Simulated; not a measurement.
Given:

Zr2O:
Space group R-3m, hexagonal axes (No. 166); a = 3.170 Å, b = 3.170 Å, c = 16.392 Å, α = 90.00°, β = 90.00°, γ = 120.00°

```csv
atom,site,symmetry,x,y,z
Zr,6c,3m,0.0000,0.0000,0.2453
O,3a,-3m,0.0000,0.0000,0.0000
```
(The calculation used a cell of 3 atoms; values per cell refer to that cell.)

This is the r²SCAN-relaxed structure.

All from r²SCAN in a plane-wave PAW code, unless another level is named. Estimate the electronic character.

metallic (no gap).

Give the density of states at the Fermi level.

0.38 states/eV per atom (mean over ±0.08 eV).

What about the formation energy from the elements (no fitted shifts)?

-174 kJ/mol of atoms.

The start of the workflow was typed in or built on a structure type; neither database checked (COD, Materials Project) lists it. Its standing as an ambient phase is unchecked. The r²SCAN relaxation kept the symmetry of its start; its stability against distortions is not shown here. The run is not spin-polarised. The volume moved by -19 % from the start of the relaxation. The references are the lowest solids computed at this level, not always the standard phases (solids in place of the gases). Scalar-relativistic: spin–orbit coupling is off unless named, which matters more the heavier the elements.

Potentials: the earlier of the program's two PAW sets. The files were generated under PBE; for other functionals the program regenerates the frozen cores, and for LDA and PBEsol the local potential too.
